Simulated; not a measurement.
A starting guess for MgSe:

```yaml
crystal:
  lattice:
    - [0.00000, 2.67352, 2.67352]
    - [2.67352, 0.00000, 2.67352]
    - [2.67352, 2.67352, 0.00000]
  atoms:
    - { symbol: Se, position: [0.00000, 0.00000, 0.00000] }
    - { symbol: Mg, position: [0.50000, 0.50000, 0.50000] }
```

Problem. What pressure does PBEsol (plane waves, PAW) find here?

Solution. 4.2 GPa.

Problem. Cell and atoms are relaxed under the start's symmetry. What changes?

Solution. The volume grows by 5.9 % and the energy changes by -14 meV/atom; space group Fm-3m. Structure at the end of this first relaxation, on an 8×8×8 k-mesh:
```yaml
crystal:
  lattice:
    - [0.00000, 2.72529, 2.72529]
    - [2.72529, 0.00000, 2.72529]
    - [2.72529, 2.72529, 0.00000]
  atoms:
    - { symbol: Se, position: [0.00000, 0.00000, 0.00000] }
    - { symbol: Mg, position: [0.50000, 0.50000, 0.50000] }
```

The PBEsol relaxation kept the symmetry of its start.

Potentials: the later of the program's two PAW sets.
